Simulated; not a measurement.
Data:

TePb:
```xyz
2
Lattice="0.0000 3.2843 3.2843 3.2843 0.0000 3.2843 3.2843 3.2843 0.0000" Properties=species:S:1:pos:R:3 pbc="T T T"
Te     0.0000     0.0000     0.0000
Pb     3.2843     3.2843     3.2843
```

This is the PBE-relaxed structure.

Problem. All from the unnamed program at the PBE level (PAW), unless another level is named. Give the electron effective mass.

Solution. 0.11, 0.11, 0.32 mₑ (principal values).

Problem. Give the formation energy from the elements (no fitted shifts).

Solution. -405 meV/atom.

Problem. Next, the hole effective mass?

Solution. 0.092, 0.092, 0.52 mₑ (principal values).

Problem. Predict the band gap.

Solution. 0.83 eV (direct).

Problem. Next, the weight of the conduction-edge state by species (Voronoi cells)?

Solution. Pb 64 %, Te 36 %.

Space group Fm-3m (rock salt). Symmetry was held in the PBE relaxation. The references are the lowest solids computed at this level, not always the standard phases. Spin–orbit coupling is left out wherever it is not named.

Potentials: the later of the program's two PAW sets.
